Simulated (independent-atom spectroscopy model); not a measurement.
Calculated: angle-resolved photoelectron peak ratio of a uniform film on a substrate, with effective attenuation lengths from TPP-2M inelastic mean free paths (nominal band gaps) corrected for elastic scattering by the single-scattering albedo, Dirac-Hartree-Slater cross sections, magic-angle geometry in the dipole approximation. Angles are from the surface normal. Film MgF₂ (2.99 g/cm³) on Si (2.33 g/cm³), photon energy 5414.7 eV, peaks Mg 1s (film) and Si 1s (substrate).

Attenuation lengths: 8.90 nm for the film peak in the film, 7.88 nm for the substrate peak in the film and 6.42 nm in the substrate.

Problem. The model is R = R∞·[1 − exp(−d/(L_f cos θ))]/exp(−d/(L_s cos θ)), with L_f and L_s the lengths of the film and substrate peaks in the film, and R∞ = 0.4490 the ratio of the two bulk signals. How thick is the film?

```
emission angle (°)  film/substrate ratio
                 0                0.0327
                10                0.0332
                20                0.0349
                30                0.0380
                40                0.0433
                45                0.0471
                50                0.0522
                55                0.0589
```

Solution. d = 0.62 nm. At normal emission 1 − exp(−d/L_f) = 0.0673 and exp(−d/L_s) = 0.924, which gives R ≈ 0.0327.
